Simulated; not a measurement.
# Ti₂CuSb₃ squeezed and stretched

A database entry relaxed whole under r2SCAN (P-4m2):

```
Ti Cu Sb
1.0
     3.78679    0.00000    0.00000
     0.00000    3.78679    0.00000
     0.00000    0.00000    8.27029
Ti Cu Sb
2 1 3
Direct
  0.00000 0.50000 0.73695
  0.50000 0.00000 0.26305
  0.00000 0.00000 0.00000
  0.00000 0.50000 0.37473
  0.50000 0.00000 0.62527
  0.50000 0.50000 0.00000
```

The cell was scaled uniformly, its shape held, and the atoms relaxed at each volume with plane-wave PAW DFT (r2SCAN, 500 eV, 9×9×4 Γ-centred mesh, fermi-dirac occupations of width 0.100 eV; no spin, no spin-orbit coupling). One row is withheld.

```json
{"volume (Å³/atom)": "18.580", "energy over the lowest (meV/atom)": "24.7", "pressure (GPa)": "7.13"}
{"volume (Å³/atom)": "18.975", "energy over the lowest (meV/atom)": "10.5", "pressure (GPa)": "4.49"}
{"volume (Å³/atom)": "19.370", "energy over the lowest (meV/atom)": "2.5", "pressure (GPa)": "2.13"}
{"volume (Å³/atom)": "19.766", "energy over the lowest (meV/atom)": "0.0", "pressure (GPa)": "0.01"}
{"volume (Å³/atom)": "20.161", "energy over the lowest (meV/atom)": "?", "pressure (GPa)": "?"}
{"volume (Å³/atom)": "20.556", "energy over the lowest (meV/atom)": "9.3", "pressure (GPa)": "-3.58"}
{"volume (Å³/atom)": "20.952", "energy over the lowest (meV/atom)": "20.2", "pressure (GPa)": "-5.10"}
```

Question: Fit the pressures of the other rows to the third-order Birch-Murnaghan form.

Answer: With f = [(V₀/V)^(2/3) − 1]/2 and P = 3B₀f(1 + 2f)^(5/2)[1 + 3(B₀′ − 4)f/2], least squares gives V₀ = 19.77 Å³ an atom, B₀ = 100 GPa and B₀′ = 4.5; the rows miss the fit by less than 0.01 GPa. The slope of the energies differs from these pressures by less than 0.05 GPa.

Question: What does the withheld row hold?

Answer: The fit gives -1.88 GPa at 20.161 Å³; the run gave -1.88 GPa and 2.4 meV an atom.

Caveats: the shape of the cell was held, so B₀ is an upper bound where the axes differ in stiffness; 0 K, fixed nuclei; the symmetry was kept, and this need not be the phase that is stable at 0 K; one mesh for all volumes; the relaxed cell lies far from the entry, by an error of the functional or of the entry; pressure is positive in compression.

Time and hardware: 8 timed runs behind this (inputs of 6 atoms) took 73 s to 2.8 min of wall time each (median 1.9 min), on 2 threads of Intel Xeon Platinum 8488C (Sapphire Rapids). Launch command: `dft run input.yaml --threads 2 --pin off --max-ram 5632MiB --backend cpu --events-out ev --progress --plain --runs-dir out`. The hosts were shared, and the program was a development build.
